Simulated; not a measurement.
MoGe₂N₄:
```xyz
7
Lattice="2.9926 0.0000 0.0000 -1.4963 2.5916 0.0000 0.0000 0.0000 41.0000" Properties=species:S:1:pos:R:3 pbc="T T F"
N      0.0000     1.7278    16.8440
Ge     1.4963     0.8639    17.4384
N      1.4963     0.8639    19.2899
Mo     0.0000     0.0000    20.5000
N      1.4963     0.8639    21.7101
Ge     1.4963     0.8639    23.5616
N      0.0000     1.7278    24.1560
```
Free-standing layer in the xy plane with vacuum along z and no interaction between images.

In-plane strain on the r²SCAN+D4-relaxed layer, atoms relaxed; r²SCAN+D4 (plane waves, PAW). Band edges on the k-mesh, from the upper vacuum level. Strained cells keep their symmetry and size, so buckling under compression is not allowed; words on stability below refer to the unstrained layer.

```
strain x / y (%)  ΔE (meV/atom)  tension xx (N/m)  tension yy (N/m)  thickness (Å)  VBM (eV)  CBM (eV)
----------------  -------------  ----------------  ----------------  -------------  --------  --------
-4 / -4                    76.6            -29.94            -29.94           7.51     -6.08     -4.11
-2 / -2                    18.4            -13.86            -13.86           7.40     -5.76     -4.27
-1 / 0                      1.7             -4.98             -1.58           7.33     -5.60     -4.40
0 / 0                       0.0              0.00              0.00           7.31     -5.55     -4.44
1 / 0                       1.6              4.71              1.53           7.29     -5.51     -4.49
2 / 2                      17.0             11.77             11.77           7.23     -5.43     -4.63
4 / 4                      65.0             21.60             21.60           7.15     -5.41     -4.83
```

Space group P-6m2 (MA2Z4 (prismatic core, outer Z over the empty site)-type). The layer was typed in or built on a layer type; whether it exists free-standing was not checked. The cell was relaxed with r²SCAN+D4 under the symmetry of its start; its stability against distortions is not shown here. The run is not spin-polarised. Spin–orbit coupling is left out wherever it is not named.

Potentials: the later of the program's two PAW sets.

Edges and masses are those of Kohn–Sham bands, whose gap is no quasiparticle gap.
